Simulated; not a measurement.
The relaxed structure here is a generated cell of Cu: the first start was made by a random draw of sites in a space group, and the end was not matched to a known phase here, so it may be hypothetical. Known forms of Cu include space group No. 225.

A relaxed structure of Cu. All values below come from r2SCAN (plane waves to 500 eV, PAW, scalar-relativistic).

```cif
data_Cu2
_chemical_formula_sum 'Cu2'
_space_group_name_H-M_alt 'P 1'
_space_group_IT_number 1
_cell_length_a 4.97817
_cell_length_b 4.68405
_cell_length_c 2.46007
_cell_angle_alpha 81.993
_cell_angle_beta 68.709
_cell_angle_gamma 29.298
loop_
_space_group_symop_operation_xyz
  'x, y, z'
loop_
_atom_site_label
_atom_site_type_symbol
_atom_site_fract_x
_atom_site_fract_y
_atom_site_fract_z
_atom_site_occupancy
Cu1 Cu 0.13241 0.13241 0.86759 1
Cu2 Cu 0.86759 0.86759 0.13241 1
```

**Question.** Determine the symmetry and give the standard cell with its independent sites.

**Answer.** Space group Fmmm (No. 69); a = 2.534 Å, b = 4.218 Å, c = 9.019 Å, α = 90.00°, β = 90.00°, γ = 90.00°

```tsv
atom	site	symmetry	x	y	z
Cu	8i	mm2	0.0000	0.0000	0.1324
```

**Question.** Give the shortest distances between elements (the closest pairs, up to four, under 3.6 Å).

**Answer.** Cu–Cu 2.39 Å.

```yaml
volume_per_atom: 12.05 Å³
band_gap: zero (metallic)
Density of states at the Fermi level: about 0.32 states/eV/atom (0.05 eV Fermi–Dirac broadening, 22×22×22 k-mesh)
```

No spin polarisation in the result.

The run could not lose the symmetry of its start, so the end can be a saddle point.
